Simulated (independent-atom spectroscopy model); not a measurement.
Peak areas are calculated for a homogeneous solid (computed cross sections, dipole angular factors, TPP-2M paths, tabulated binding energies of the elements, no chemical shifts). The TPP-2M gap parameter is set to 0, which shortens the paths if the solid is an insulator. Listed are full shells bound by more than 14 eV, with kinetic energy above 150 eV and area above 1 % of the strongest (a doublet is listed only if both partners pass the cuts on binding and kinetic energy, and then whole if its stronger partner passes 1 %); Auger lines and the 2s levels of N, O and F are left out, and shallow levels are bands in real solids. Conditions: photon energy 1486.7 eV, 54.7° between source and analyser; density 4.368 g/cm³.

Q: Which composition gives this spectrum?

```tsv
binding energy (eV)	relative intensity
16.9	13.3
17.7	9.3
73.5	23.6
88.6	17.9
91.4	9.3
122.9	7.0
139.8	9.8
162.5	25.2
163.6	12.9
230.9	31.8
443.9	100.0
451.4	68.7
665.3	57.6
703.2	27.4
827.2	17.6
1021.8	79.9
1044.9	39.8
1196.2	18.3
```

In this model the signal per atom, relative to the largest, is 1.00 for the peak at 443.9, 0.799 for the peak at 1021.8, 0.127 for the peak at 230.9.

A. ZnIn₂S₄
B. Zn₂In₄S₅
C. Zn₃In₂S₆
D. Zn₂In₂S₅

A: D. Assignments: 16.9 In 4d5/2, 17.7 In 4d3/2, 73.5 In 4p, 88.6 Zn 3p3/2, 91.4 Zn 3p1/2, 122.9 In 4s, 139.8 Zn 3s, 162.5 S 2p3/2, 163.6 S 2p1/2, 230.9 S 2s, 443.9 In 3d5/2, 451.4 In 3d3/2, 665.3 In 3p3/2, 703.2 In 3p1/2, 827.2 In 3s, 1021.8 Zn 2p3/2, 1044.9 Zn 2p1/2, 1196.2 Zn 2s. Intensity over signal per atom gives In 100.0/1.00 ≈ 100, Zn 79.9/0.799 ≈ 100, S 31.8/0.127 ≈ 250, in the ratio 2 : 2 : 5.
